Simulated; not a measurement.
### Question
MgTe (NiAs type, P6_3/mmc) is relaxed with the unnamed program at the PBE level (PAW). What lattice parameters of the conventional cell result?

### Answer
a = 4.232 Å, c = 6.882 Å.

### Question
Is it a metal or does it have a gap at this level?

### Answer
A gap of 0.84 eV, indirect.

A made-up cell: these elements were put on the sites of a structure type; the Crystallography Open Database copy checked does not list it. COD files the formula under space group No. 186, so this cell is another polymorph or a model. Whether it is the stable phase at ambient conditions was not checked. The cell was relaxed with PBE under the symmetry of its start; whether a distortion lowers the energy is not shown. Spin–orbit coupling is left out wherever it is not named.

Potentials: the later of the program's two PAW sets.
